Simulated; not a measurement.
Input file for the program:

Input:
```yaml
crystal:
  lattice:
    - [-2.0365300774, 2.0365300774, 6.7812404857]
    - [2.0365300774, -2.0365300774, 6.7812404857]
    - [2.0365300774, 2.0365300774, -6.7812404857]
  atoms:
    - { symbol: Yb, position: [0.25, 0.75, 0.5] }
    - { symbol: Yb, position: [0.5, 0.5, 0.0] }
    - { symbol: Si, position: [0.0838246134, 0.0838246134, 0.0] }
    - { symbol: Si, position: [0.8338246134, 0.3338246134, 0.5] }
    - { symbol: Si, position: [0.6661753866, 0.1661753866, 0.5] }
    - { symbol: Si, position: [0.9161753866, 0.9161753866, 0.0] }
kpoints:
  mp_grid: { grid: [14, 14, 14] }
hamiltonian:
  xc: r2scan
  pseudopotentials: { kind: paw }
scf:
  occupations: { method: gaussian, width: 0.05 }
relax:
  f_tol: 0.002
  max_steps: 60
  cell: { stress_tol: 0.015 }
output: { eigenvalues: true }
```

Output (shortened):

```
basis.fft_grid_basis auto: the FFT boxes are laid along the combinations [[1, 0, 1], [0, 1, 1], [0, 0, 1]] of the cell's own vectors, 4.073, 4.073 and 7.368 Å …
Pseudopotential: Yb, paw, valence charge 24
Pseudopotential: Si, paw, valence charge 4
Functional definition: r2SCAN
Crystal: 6 atoms, lattice volume = 112.500 Å³
Basis set: ecut = 500 eV, 2849 PW (Γ), FFT grids on a1+a3, a2+a3, a3, exchange–correlation on 120×120×216 points (64 copies of the dense FFT grid, shifted against one another)
Bands: 39, of which v1, the nominal top of the filled ones, is band 32 counted from 1 (31 counted from 0)
Symmetry: 16 space group operations
Space group: I41/amd (ITA 141), of the structure as read, at distance tolerance 4.8e-5 Å
k-points: 244 of 2744
SCF iter   1: F=—  HF=-30171.413389 eV  |F-HF|=—  |Δ(HF+E_count)|=         —  Δρ=3.85e-2  dr2=1.64e0  dr2_τ=4.72e-2  ethr=1.77e-3  ⟨swp⟩=7.3  Hψ=44406  notcnv=0  defer=21
preconditioner: auto → Kerker (q_TF=auto, 2.483 Å⁻¹)
SCF iter   2: F=—  HF=-30174.943999 eV  |F-HF|=—  |Δ(HF+E_count)|=    3.53e0  Δρ=2.57e-1  dr2=6.91e1  dr2_τ=5.74e-2  ethr=1.77e-3  ⟨swp⟩=4.5  Hψ=28518  notcnv=0  defer=469  recentre
SCF iter   3: F=—  HF=-30171.363879 eV  |F-HF|=—  |Δ(HF+E_count)|=    3.58e0  Δρ=2.51e-2  dr2=6.89e-1  dr2_τ=9.94e-4  ethr=1.77e-3  ⟨swp⟩=3.0  Hψ=21530  notcnv=0  defer=342
SCF iter   4: F=—  HF=-30171.280608 eV  |F-HF|=—  |Δ(HF+E_count)|=   8.33e-2  Δρ=3.11e-3  dr2=1.33e-2  dr2_τ=8.37e-4  ethr=1.08e-3  ⟨swp⟩=2.0  Hψ=16105  notcnv=0  defer=487
SCF iter   5: F=—  HF=-30171.321346 eV  |F-HF|=—  |Δ(HF+E_count)|=   4.07e-2  Δρ=1.76e-2  dr2=3.17e-1  dr2_τ=7.43e-4  ethr=2.08e-5  ⟨swp⟩=2.0  Hψ=18063  notcnv=0  defer=489
SCF iter   6: F=—  HF=-30171.281925 eV  |F-HF|=—  |Δ(HF+E_count)|=   3.94e-2  Δρ=4.13e-3  dr2=1.51e-2  dr2_τ=1.45e-4  ethr=2.08e-5  ⟨swp⟩=2.0  Hψ=20502  notcnv=0  defer=484
SCF iter   7: F=—  HF=-30171.279895 eV  |F-HF|=—  |Δ(HF+E_count)|=   2.03e-3  Δρ=1.84e-3  dr2=4.30e-3  dr2_τ=5.09e-6  ethr=2.08e-5  ⟨swp⟩=2.0  Hψ=13343  notcnv=0  defer=484
SCF iter   8: F=—  HF=-30171.279926 eV  |F-HF|=—  |Δ(HF+E_count)|=   3.13e-5  Δρ=1.90e-3  dr2=4.18e-3  dr2_τ=3.75e-6  ethr=6.72e-6  ⟨swp⟩=1.0  Hψ=9032  notcnv=0  defer=484
SCF iter  13: F=-30171.279563 eV  HF=-30171.279563 eV  |F-HF|=2.10e-8  |Δ(HF+E_count)|=   2.43e-8  Δρ=3.74e-6  dr2=2.63e-8  dr2_τ=3.52e-10  ethr=1.56e-10  ⟨swp⟩=9.5  Hψ=42582  notcnv=0
SCF 1 converged in 13 iterations: F = -30171.279563 eV  dr2 = 2.63e-8
relax step   1: F+E_penalty+E_count = -30171.27956264 eV  Δ(F+E_penalty+E_count) = +0.000e0 eV  max|allowed force component| = 2.102e-2 eV/Å  Δτ_max = 0.0000 Å  P = +0.001 GPa  Ω = 112.500 Å³  (13 SCF iters, dr2 threshold 1.00e-7 eV, accepted)
Crystal: 6 atoms, lattice volume = 112.589 Å³
Basis set: ecut = 500 eV, 2881 PW (Γ), FFT grids on a1+a3, a2+a3, a3, exchange–correlation on 120×120×216 points (64 copies of the dense FFT grid, shifted against one another)
iter 1 solved again at ethr=5.50e-7 eV; its pass at ethr=3.10e-3 eV (dr2=3.52e-4 eV) is discarded
SCF iter   1: F=—  HF=-30171.279738 eV  |F-HF|=—  |Δ(HF+E_count)|=         —  Δρ=5.13e-4  dr2=2.67e-4  dr2_τ=1.44e-4  ethr=5.50e-7  ⟨swp⟩=2.0  Hψ=45757  notcnv=0
preconditioner: auto → Kerker (q_TF=auto, 2.483 Å⁻¹)
SCF iter   2: F=—  HF=-30171.280156 eV  |F-HF|=—  |Δ(HF+E_count)|=   4.18e-4  Δρ=1.40e-3  dr2=2.07e-3  dr2_τ=4.39e-6  ethr=4.17e-7  ⟨swp⟩=2.0  Hψ=17365  notcnv=0  recentre
SCF iter   3: F=—  HF=-30171.279915 eV  |F-HF|=—  |Δ(HF+E_count)|=   2.41e-4  Δρ=2.38e-4  dr2=7.01e-5  dr2_τ=3.50e-7  ethr=4.17e-7  ⟨swp⟩=2.0  Hψ=16528  notcnv=0
SCF iter   4: F=—  HF=-30171.279906 eV  |F-HF|=—  |Δ(HF+E_count)|=   8.64e-6  Δρ=1.03e-4  dr2=2.02e-5  dr2_τ=2.08e-7  ethr=1.10e-7  ⟨swp⟩=1.0  Hψ=9516  notcnv=0
SCF iter   5: F=—  HF=-30171.279900 eV  |F-HF|=—  |Δ(HF+E_count)|=   6.19e-6  Δρ=3.22e-5  dr2=7.32e-7  dr2_τ=2.84e-8  ethr=3.16e-8  ⟨swp⟩=2.0  Hψ=13520  notcnv=0
SCF iter   6: F=—  HF=-30171.279901 eV  |F-HF|=—  |Δ(HF+E_count)|=   4.81e-7  Δρ=2.82e-5  dr2=8.64e-7  dr2_τ=5.10e-9  ethr=1.14e-9  ⟨swp⟩=2.4  Hψ=17034  notcnv=0
SCF iter   7: F=-30171.279901 eV  HF=-30171.279901 eV  |F-HF|=2.67e-9  |Δ(HF+E_count)|=   2.53e-8  Δρ=6.49e-6  dr2=3.90e-8  dr2_τ=5.24e-10  ethr=1.05e-10  ⟨swp⟩=3.9  Hψ=42195  notcnv=0
SCF 2 converged in 7 iterations: F = -30171.279901 eV  dr2 = 3.90e-8
relax step   2: F+E_penalty+E_count = -30171.27990064 eV  Δ(F+E_penalty+E_count) = -3.380e-4 eV  max|allowed force component| = 7.035e-3 eV/Å  Δτ_max = 0.0019 Å  P = +0.037 GPa  Ω = 112.589 Å³  energy of the carried Pulay correction = -6.872e-6 eV  (7 SCF …
Crystal: 6 atoms, lattice volume = 112.712 Å³
iter 1 solved again at ethr=5.67e-7 eV; its pass at ethr=3.10e-3 eV (dr2=3.63e-4 eV) is discarded
SCF iter   1: F=—  HF=-30171.279877 eV  |F-HF|=—  |Δ(HF+E_count)|=         —  Δρ=5.21e-4  dr2=2.53e-4  dr2_τ=7.00e-5  ethr=5.67e-7  ⟨swp⟩=2.1  Hψ=42018  notcnv=0
preconditioner: auto → Kerker (q_TF=auto, 2.483 Å⁻¹)
SCF iter   2: F=—  HF=-30171.280268 eV  |F-HF|=—  |Δ(HF+E_count)|=   3.92e-4  Δρ=1.57e-3  dr2=2.55e-3  dr2_τ=4.96e-6  ethr=3.95e-7  ⟨swp⟩=2.0  Hψ=17389  notcnv=0  recentre
SCF iter   3: F=—  HF=-30171.279959 eV  |F-HF|=—  |Δ(HF+E_count)|=   3.09e-4  Δρ=1.48e-4  dr2=2.56e-5  dr2_τ=1.39e-7  ethr=3.95e-7  ⟨swp⟩=2.0  Hψ=16868  notcnv=0
SCF iter   4: F=—  HF=-30171.279951 eV  |F-HF|=—  |Δ(HF+E_count)|=   7.57e-6  Δρ=4.43e-5  dr2=3.72e-6  dr2_τ=1.32e-7  ethr=4.00e-8  ⟨swp⟩=1.2  Hψ=9608  notcnv=0
SCF iter   5: F=—  HF=-30171.279951 eV  |F-HF|=—  |Δ(HF+E_count)|=   1.25e-7  Δρ=3.98e-5  dr2=1.45e-6  dr2_τ=1.55e-8  ethr=5.81e-9  ⟨swp⟩=2.1  Hψ=14387  notcnv=0
SCF iter   6: F=—  HF=-30171.279951 eV  |F-HF|=—  |Δ(HF+E_count)|=   4.93e-9  Δρ=4.50e-6  dr2=2.27e-8  dr2_τ=1.64e-9  ethr=2.26e-9  ⟨swp⟩=1.0  Hψ=9518  notcnv=0
SCF iter   7: F=—  HF=-30171.279951 eV  |F-HF|=—  |Δ(HF+E_count)|=   9.91e-9  Δρ=5.80e-6  dr2=3.44e-8  dr2_τ=3.60e-10  ethr=1.46e-11  ⟨swp⟩=5.2  Hψ=38145  notcnv=0
SCF iter   8: F=—  HF=-30171.279951 eV  |F-HF|=—  |Δ(HF+E_count)|=   6.49e-9  Δρ=3.33e-6  dr2=1.05e-8  dr2_τ=1.25e-10  ethr=3.55e-11  ⟨swp⟩=2.0  Hψ=12087  notcnv=0
SCF iter   9: F=-30171.279951 eV  HF=-30171.279951 eV  |F-HF|=1.24e-10  |Δ(HF+E_count)|=  3.64e-12  Δρ=5.95e-7  dr2=4.24e-10  dr2_τ=2.13e-11  ethr=1.46e-11  ⟨swp⟩=4.0  Hψ=33978  notcnv=0
SCF 3 converged in 9 iterations: F = -30171.279951 eV  dr2 = 4.24e-10
relax step   3: F+E_penalty+E_count = -30171.27995133 eV  Δ(F+E_penalty+E_count) = -5.068e-5 eV  max|allowed force component| = 6.982e-4 eV/Å  Δτ_max = 0.0011 Å  P = +0.008 GPa  Ω = 112.712 Å³  energy of the carried Pulay correction = -1.627e-5 eV  (9 SCF …
Crystal: 6 atoms, lattice volume = 112.712 Å³
iter 1 solved again at ethr=6.59e-6 eV; its pass at ethr=3.10e-3 eV (dr2=4.22e-3 eV) is discarded
SCF iter   1: F=—  HF=-30171.279962 eV  |F-HF|=—  |Δ(HF+E_count)|=         —  Δρ=4.12e-6  dr2=7.20e-9  dr2_τ=8.56e-9  ethr=6.59e-6  ⟨swp⟩=2.2  Hψ=61843  notcnv=0
preconditioner: auto → Kerker (q_TF=auto, 2.483 Å⁻¹)
SCF iter   2: F=—  HF=-30171.279969 eV  |F-HF|=—  |Δ(HF+E_count)|=   7.91e-6  Δρ=1.75e-6  dr2=1.83e-9  dr2_τ=3.70e-9  ethr=1.13e-11  ⟨swp⟩=4.0  Hψ=31129  notcnv=0
SCF iter   3: F=—  HF=-30171.279969 eV  |F-HF|=—  |Δ(HF+E_count)|=   2.99e-9  Δρ=2.69e-6  dr2=5.55e-9  dr2_τ=4.48e-10  ethr=2.86e-12  ⟨swp⟩=2.0  Hψ=13120  notcnv=0  recentre
SCF iter   4: F=—  HF=-30171.279969 eV  |F-HF|=—  |Δ(HF+E_count)|=  4.62e-10  Δρ=1.26e-6  dr2=9.20e-10  dr2_τ=1.75e-10  ethr=2.86e-12  ⟨swp⟩=2.0  Hψ=13051  notcnv=0
SCF iter   5: F=—  HF=-30171.279969 eV  |F-HF|=—  |Δ(HF+E_count)|=   2.72e-9  Δρ=3.45e-7  dr2=1.52e-10  dr2_τ=2.07e-12  ethr=1.44e-12  ⟨swp⟩=2.3  Hψ=16843  notcnv=0
SCF iter   6: F=—  HF=-30171.279969 eV  |F-HF|=—  |Δ(HF+E_count)|=  4.73e-11  Δρ=2.34e-7  dr2=6.77e-11  dr2_τ=1.87e-12  ethr=1.00e-12  ⟨swp⟩=1.0  Hψ=9516  notcnv=0
SCF iter   7: F=-30171.279969 eV  HF=-30171.279969 eV  |F-HF|=1.09e-11  |Δ(HF+E_count)|=  3.64e-12  Δρ=5.68e-8  dr2=2.97e-12  dr2_τ=1.96e-13  ethr=1.00e-12  ⟨swp⟩=5.0  Hψ=47156  notcnv=0
SCF 4 converged in 7 iterations: F = -30171.279969 eV  dr2 = 2.97e-12
relax step   4: F+E_penalty+E_count = -30171.27996947 eV  Δ(F+E_penalty+E_count) = -1.815e-5 eV  max|allowed force component| = 7.101e-4 eV/Å  Δτ_max = 0.0000 Å  P = +0.008 GPa  Ω = 112.712 Å³  stress off target by 8.11e-3 GPa  SCF on the basis re-selected at …
basis re-selected at this cell: Δ(F+E_penalty+E_count) = -1.815e-5 eV, ΔP = +0.000 GPa vs the last step
the relaxation is at rest under the 16 symmetry operations that the run kept from its start: a minimum is not shown …
SCF converged after 7 iterations
Free energy (F): -30171.279969 eV
Harris-Foulkes:  -30171.279969 eV  (|F-HF|=1.09e-11)
Internal energy: -30171.276534 eV  (E = F + TS)
E sigma→0 (E₀):  -30171.278252 eV
Entropy (-TS):   -0.003435 eV (-0.572 meV/atom)
Fermi energy:    12.392152 eV
--- Per-component energies (eV) ---
  E_band       = 151.884187
  E_kinetic    = 890.870275
  E_local      = -13093.806694  (includes V_loc(G=0)·N_el)
  E_nonlocal   = 1168.774911
  E_hartree    = 5785.659707
  E_xc         = -536.686737
  E_vxc        = -670.205575  (∫ρ·V_xc dr)
  E_paw        = -16793.658210  (= ΣΔE_a)
  E_vpaw       = 248.415178  (= ΣTr[D̂ρ^β])
  E_aug_tail   = 0.000020  (compensation charges beyond the density's cutoff)
  E_vtau       = 36.516874  (kinetic-family band-sum trace: ∫τ·v_τ [+ j·A + Jᵃ·Aᵃ] dr)
  E_ewald      = -7593.822487
  E_core_change = 1.392681  (= ΣΔE_core)
  E_smearing   = -0.003435  (= −TS)
  E_closure    =  0.000000  (closes the sum)
  Σ components = -30171.279969   (vs F -30171.279969, Δ=0.00e0)
  [band-id]    e_kinetic+e_local+e_nonlocal+2·e_hartree+e_vxc+e_vpaw+e_augmentation_tail+e_vtau = 151.884403   (vs E_band 151.884187, Δ=2.16e-4)
--- Forces (eV/Å), atoms counted from 1 ---
  atom   1  Yb     0.00000000     0.00000000     0.00000000
  atom   2  Yb     0.00000000     0.00000000     0.00000000
  atom   3  Si     0.00000000     0.00000000    -0.00071014
  atom   4  Si     0.00000000     0.00000000    -0.00071014
  atom   5  Si     0.00000000     0.00000000     0.00071014
  atom   6  Si     0.00000000     0.00000000     0.00071014
  max |Σ_I F_I| component: 8.24e-18 eV/Å
--- Stress (GPa, compression-positive) ---
        0.008064       0.000000       0.000000
        0.000000       0.008064       0.000000
        0.000000       0.000000       0.008107
  P = ⅓ Tr σ = 0.0081 GPa (0.081 kbar)
--- Band table (eV; the first three rows and the last of 244) ---
  k-point 0: bands = ["-40.7446", "-40.7397", "-12.5412", "-12.4586", "-12.4586", "-12.4521", "-12.4521", "-12.3745", "-0.6402", "2.1165", "3.1092", "8.2886", "8.2886", "9.3499", "9.6635", "9.6635", "10.1328", "11.1238", "11.6179", "11.7217", "11.7245", …
  k-point 1: bands = ["-40.7444", "-40.7396", "-12.5379", "-12.4633", "-12.4627", "-12.4578", "-12.4555", "-12.3746", "-0.5518", "2.1520", "3.1606", "7.9111", "7.9130", "9.1538", "9.5646", "9.5708", "10.6153", "11.3655", "11.6240", "11.7047", "11.7244", …
  k-point 2: bands = ["-40.7437", "-40.7394", "-12.5291", "-12.4758", "-12.4736", "-12.4728", "-12.4645", "-12.3756", "-0.2997", "2.2623", "3.2674", "7.2337", "7.2461", "8.5789", "9.3696", "9.4640", "11.4062", "11.5279", "11.6437", "11.6642", "11.7307", …
  k-point 243: bands = ["-40.7422", "-40.7422", "-12.4730", "-12.4730", "-12.4592", "-12.4592", "-12.4377", "-12.4377", "0.2092", "0.2092", "6.1371", "6.1371", "8.2629", "8.2629", "9.8441", "9.8441", "10.3406", "10.3406", "11.5595", "11.5595", "11.7492", …
--- Relaxed structure (3 steps of the walk, 3 accepted, 1 SCFs on fresh bases) ---
  F+E_penalty+E_count = -30171.27996947 eV   max|allowed force component| = 7.101e-4 eV/Å   (the final SCF, on the basis selected at the relaxed cell)
  cell:  # Å, volume = 112.7123 Å³
    - [-2.041095702978076, 2.041095702978076, 6.76370631230094]
    - [2.041095702978076, -2.041095702978076, 6.76370631230094]
    - [2.041095702978076, 2.041095702978076, -6.76370631230094]
  atoms:
    - { symbol: Yb, position: [0.25000000000000006, 0.75, 0.5] }
    - { symbol: Yb, position: [0.5000000000000001, 0.5000000000000001, 0.0] }
    - { symbol: Si, position: [0.08404254060866455, 0.08404254060866455, 0.0] }
    - { symbol: Si, position: [0.8340425406086646, 0.33404254060866456, 0.5] }
    - { symbol: Si, position: [0.6659574593913355, 0.16595745939133552, 0.5] }
    - { symbol: Si, position: [0.9159574593913357, 0.9159574593913357, 0.0] }
```

Cost: very roughly 10 core-minutes on shared cores.

Space group I4_1/amd. The first step of the workflow began from a Materials Project structure, measured or hypothetical; the Crystallography Open Database copy checked does not list it. COD files the formula under space group No. 191. Whether it is the stable phase at ambient conditions was not checked. The cell was relaxed with r²SCAN under the symmetry of its start; its stability against distortions is not shown here. No spin polarisation was allowed. The 4f shell is in the valence. No Hubbard U is applied. Spin–orbit coupling is left out wherever it is not named.

Potentials: the later of the program's two PAW sets.

The program is a plane-wave DFT code.
